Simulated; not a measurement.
YB₆ in space group Pm-3m (No. 221; Y on 1a, B on 6f) at seven volumes, r²SCAN in a plane-wave PAW code, atoms relaxed in a fixed cubic cell at each. One row is withheld.

```csv
V (Å³/atom),P (GPa)
8.889,19.98
9.182,12.37
9.475,5.76
9.768,0.00
10.061,?
10.354,-9.39
10.647,-13.20
```

Task: Fit the shown pressures and predict the withheld one.

Result: P = (3/2)B₀(x^(7/2) − x^(5/2))[1 + (3/4)(B′ − 4)(x − 1)] with x = (V₀/V)^(2/3). Least squares on the six rows gives V₀ = 9.768 Å³/atom, B₀ = 179 GPa, B′ = 3.59. At V = 10.061, x = 0.9805 and P = -5.02 GPa. The run itself gave -5.01 GPa.

The workflow started from a Materials Project entry (that database holds measured and hypothetical structures alike); the Crystallography Open Database files this formula in space group No. 221, but the cells were not matched. Whether it is the stable phase at ambient conditions was not checked. The r²SCAN relaxation kept the symmetry of its start; of distortions, only those at the zone centre were tested. No spin polarisation was allowed.

Potentials: the later of the program's two PAW sets.
